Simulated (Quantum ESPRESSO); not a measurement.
BSi4Ge2N, a curve over strain

Simulated, not a measurement. The program is pw.x of Quantum ESPRESSO 7.5 (plane-wave density functional theory). The cell is made up: 8 atoms on a zincblende/diamond lattice, with randomly drawn elements, strain and displacements, not relaxed. PseudoDojo standard norm-conserving files (v0.5 for PBE, v0.4.1 for LDA and PBEsol) set the functional; there is no spin polarisation, spin-orbit coupling or dispersion term, and the masses in the input are unused placeholders.

Seven runs add a strain to one cell (shear xy, as the tensor component); the atoms follow the cell and are not relaxed. Stress in the table is positive in tension.

Input of the run at -0.0022:

```
&control calculation='scf', pseudo_dir='./dojo.nc.sr.pbe.v0_5.standard.upf', outdir='./o', disk_io='low', tprnfor=.true., tstress=.true. /
&system ibrav=0, nat=8, ntyp=4, nbnd=36, ecutwfc=84.00895049, nosym=.true., tot_charge=0,
 occupations='smearing', smearing='fd', degauss=0.0073498644
/
&electrons conv_thr=7.350e-09, electron_maxstep=60, /
ATOMIC_SPECIES
B 1.0 B.upf
Ge 1.0 Ge.upf
N 1.0 N.upf
Si 1.0 Si.upf
CELL_PARAMETERS angstrom
5.6976 -0.0125 0.0
-0.0125 5.6976 0.0
0.0 0.0 5.6976
ATOMIC_POSITIONS angstrom
B -0.0619 -0.0566 0.1057
Si -0.0464 2.8119 2.8452
Si 2.7409 -0.0947 2.8672
Ge 2.7934 2.8694 -0.0392
N 1.4058 1.3115 1.497
Si 1.3937 4.4477 4.1218
Ge 4.2049 1.3808 4.3831
Si 4.4278 4.22 1.5809
K_POINTS automatic
6 6 6 1 1 1
```

| added strain | free energy less that of the input shown (eV) | stress xx (GPa) | stress yy (GPa) | stress zz (GPa) | stress xy (GPa) | pressure (GPa) | iterations |
| --- | --- | --- | --- | --- | --- | --- | --- |
| -0.0174 | 0.0619 | 11.78 | 11.97 | 12.32 | -2.53 | -12.02 | 12 |
| -0.0094 | 0.0245 | 11.90 | 12.00 | 12.37 | -1.84 | -12.09 | 12 |
| -0.0054 | 0.0099 | 11.94 | 12.01 | 12.39 | -1.50 | -12.12 | 12 |
| -0.0022 | 0.0000 | 11.97 | 12.01 | 12.40 | -1.22 | -12.13 | 12 |
| +0.0040 | -0.0139 | 12.01 | 11.98 | 12.41 | -0.69 | -12.14 | 12 |
| +0.0114 | -0.0219 | 12.03 | 11.92 | 12.40 | -0.06 | -12.12 | 12 |
| +0.0205 | -0.0190 | 12.00 | 11.81 | 12.37 | 0.72 | -12.06 | 12 |

A cubic fit gives a slope of stress xy against the added strain of 86 GPa at zero added strain, with the atoms clamped. Across the table the free energy follows the integral of the stress to within 0.3 meV. A rerun of one of the cells at 1437 eV and a 8 x 8 x 8 mesh moved values by no more than 0.002 eV in energy, 0.02 GPa in stress and 0.011 eV/Å in force.